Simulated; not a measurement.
Here is an unrelaxed guess for SrFeO3.

```cif
data_structure
_symmetry_space_group_name_H-M 'Immm'
_symmetry_Int_Tables_number 71
_cell_length_a 4.5186
_cell_length_b 5.3026
_cell_length_c 5.9722
_cell_angle_alpha 90.000
_cell_angle_beta 90.000
_cell_angle_gamma 90.000
_cell_volume 143.10
loop_
_atom_site_label
_atom_site_type_symbol
_atom_site_symmetry_multiplicity
_atom_site_Wyckoff_symbol
_atom_site_fract_x
_atom_site_fract_y
_atom_site_fract_z
_atom_site_occupancy
Sr1 Sr 2 b 0.50000 0.00000 0.00000 1
Fe1 Fe 2 c 0.00000 0.00000 0.50000 1
O1 O 4 f 0.64433 0.00000 0.50000 1
O2 O 2 a 0.00000 0.00000 0.00000 1
```

These are results of DFT PBE, scalar-relativistic, plane waves, PAW, not measurements. Cutoff 420 eV; k points 6×6×6 on the computed 5-atom cell (Γ-centred); Gaussian smearing, width 0.10 eV; collinear spin from starting moments 0.0 4.0 0.0 0.0 0.0 μB.

Formation energies are uncorrected and refer to the elements' standard structures at the same level (O₂ as a molecule).

Question: What does a single point on this coarse mesh give?

Answer: The pressure is 19.5 GPa (the mean over three directions, positive in compression), the largest force is 1.77 eV/Å, and the energy is −0.20 eV/atom against the elements. The shortest distance is 1.30 Å.

Question: How much does it gain on relaxing, and where does it end?

Answer: Relaxing gains about 1.4 eV/atom (the start's value is from the coarse mesh, so the gain is rough) in 42 ionic steps and ends at −1.56 eV/atom on the finer mesh. The symmetry stays Immm (No. 71). The volume per atom grows by 27.2 %, from 14.3 to 18.2 Å³. The shortest distance goes from 1.30 Å (O–O) to 1.76 Å (Fe–O). Conventional cell: a = 3.709 Å, b = 6.600 Å, c = 7.439 Å. Sr is surrounded by 4 O at 2.41 Å; around Fe lie 4 O at 1.76–1.85 Å; O on a site of symmetry m2m has 1 Fe at 1.76 Å and 2 Sr at 2.41 Å; 1 more site not described.

The last run used collinear spin, a 12×12×12 mesh for its 5-atom cell and Gaussian smearing of 0.10 eV. No Hubbard U is applied to the open shell of Fe. The magnetic state reached may not be the lowest. The relaxation can't lower the symmetry of the start. Symmetry constrained the relaxation, so the result can be a saddle point. Another cell of SrFeO3 relaxed alike, in Pm-3m, lies 0.43 eV/atom lower, so this cell isn't the stable form at this level.

Wall-clock times with 5 atoms in the input, where recorded: PBE single point, 26 s; PBE cell relaxation (3 runs), 47 s to 20 min each. They ran on one thread of Arm Neoverse V1. Launch command: `dft run input.yaml --threads 1 --pin off --max-ram 2560MiB --backend cpu --events-out ev --progress --plain --runs-dir out`. This isn't a like-for-like benchmark. The hosts were shared, so the times are rough. The program was a development build.
